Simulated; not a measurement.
RbCl (rock salt), relaxed with PBEsol (plane waves, PAW): a = 6.543 Å, b = 6.543 Å, c = 6.543 Å, α = 90.00°, β = 90.00°, γ = 90.00°.

```
Property                         Result
-------------------------------  ------
gap (eV)                           4.90
ΔH_f (eV/atom)                    -1.94
B₀ by P(V) fit (GPa)               16.5
K_Hill (GPa)                       16.5
G_Hill (GPa)                        8.4
ε∞                                 2.39
electron conductivity mass (mₑ)    0.42
Θ_D (K)                             173
```

### Question
The same phase is relaxed and computed with r²SCAN in the same code. What are the cell and these values now?

### Answer
a = 6.6145 Å, b = 6.6145 Å, c = 6.6145 Å, α = 90.00°, β = 90.00°, γ = 90.00°.

- gap (eV): 5.55
- ΔH_f (eV/atom): -2.17
- B₀ by P(V) fit (GPa): 16.7
- K_Hill (GPa): 16.7
- G_Hill (GPa): 8.3
- ε∞: 2.24
- electron conductivity mass (mₑ): 0.43
- Θ_D (K): 174

All cells were relaxed under the symmetry of their starts (and spin orders); stability against distortions was not tested throughout. Spin–orbit coupling is left out wherever it is not named.

Potentials: the later of the program's two PAW sets.

The program is a plane-wave DFT code.

Formation energies count from the lowest solids of the elements computed at the same level, not from gases.
